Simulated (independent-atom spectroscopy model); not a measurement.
X-ray reflectivity of Sn / C / Si₃N₄ / Al₂O₃

Calculated: specular X-ray reflectivity by Parratt recursion with Névot-Croce roughness and Henke factors; no beam divergence or background; θ is the grazing angle of incidence, not 2θ. Photon energy 8047.8 eV; layers from the top.

```
layer  density (g/cm³)  thickness (nm)  roughness of its top (nm)
   Sn             6.94            28.8                       0.25
    C             2.13            13.7                       0.33
Si₃N₄             2.87            49.2                       0.62
Al₂O₃             3.95       substrate                       0.37
```

(θ (°), log₁₀ R): (0.060, -0.02), (0.070, -0.02), (0.080, -0.02), (0.090, -0.03), (0.100, -0.03), (0.110, -0.03), (0.120, -0.03), (0.130, -0.04), (0.140, -0.04), (0.150, -0.05), (0.160, -0.05), (0.170, -0.05), (0.180, -0.06), (0.190, -0.06), (0.200, -0.07), (0.210, -0.07), (0.220, -0.08), (0.230, -0.08), (0.240, -0.09), (0.250, -0.10), (0.260, -0.10), (0.270, -0.11), (0.280, -0.12), (0.290, -0.14), (0.300, -0.15), (0.310, -0.17), (0.320, -0.20), (0.330, -0.23), (0.340, -0.29), (0.350, -0.37), (0.360, -0.49), (0.370, -0.64), (0.380, -0.82), (0.390, -0.92), (0.400, -0.88), (0.410, -0.88), (0.420, -0.95), (0.430, -1.01), (0.440, -1.10), (0.450, -1.34), (0.460, -1.65), (0.470, -1.68), (0.480, -1.62), (0.490, -1.57), (0.500, -1.44), (0.510, -1.32), (0.520, -1.33), (0.530, -1.46), (0.540, -1.62), (0.550, -1.74), (0.560, -1.91), (0.570, -2.27), (0.580, -2.44), (0.590, -2.13), (0.600, -1.96), (0.610, -1.94), (0.620, -1.92), (0.630, -1.83), (0.640, -1.80), (0.650, -1.88)

The reflectivity stays below one half from 0.35° on. Away from its ends the grid shows 3 minima deeper than 0.02 in log₁₀ R, and log₁₀ R is -1.9 at 0.65°.
